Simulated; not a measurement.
K₂NaBiCl₆:
```
K2NaBiCl6
1.0
    0.00000     5.22861     5.22861
    5.22861     0.00000     5.22861
    5.22861     5.22861     0.00000
K Na Bi Cl
2 1 1 6
Direct
  0.75000   0.75000   0.75000
  0.25000   0.25000   0.25000
  0.50000   0.50000   0.50000
  0.00000   0.00000   0.00000
  0.74721   0.25279   0.25279
  0.25279   0.74721   0.74721
  0.25279   0.74721   0.25279
  0.74721   0.25279   0.74721
  0.25279   0.25279   0.74721
  0.74721   0.74721   0.25279
```

x, y and z are the axes in which the lattice vectors are written.

Task: Give the high-frequency dielectric tensor and the Born effective charge tensors of the independent atoms from DFPT, plane-wave PAW LDA.

Result: 
ε∞:
```
3.10  0.00  0.00
0.00  3.10  0.00
0.00  0.00  3.10
```
Z* of atom 1 (K), rows: field, columns: displacement, in e:
```
1.28  0.00  0.00
0.00  1.28  0.00
0.00  0.00  1.28
```
Z* of atom 3 (Na), rows: field, columns: displacement, in e:
```
1.37  0.00  0.00
0.00  1.37  0.00
0.00  0.00  1.37
```
Z* of atom 4 (Bi), rows: field, columns: displacement, in e:
```
3.88  0.00  0.00
0.00  3.88  0.00
0.00  0.00  3.88
```
Z* of atom 5 (Cl), rows: field, columns: displacement, in e:
```
-2.41   0.00   0.00
 0.00  -0.75   0.00
 0.00   0.00  -0.75
```

Space group Fm-3m. The workflow started from a Materials Project entry (that database holds measured and hypothetical structures alike); the Crystallography Open Database copy checked does not list it. Its standing as an ambient phase is unchecked. The LDA relaxation kept the symmetry of its start. At this level the phase is dynamically unstable (imaginary phonons). Spin–orbit coupling is left out wherever it is not named.

Potentials: the later of the program's two PAW sets.
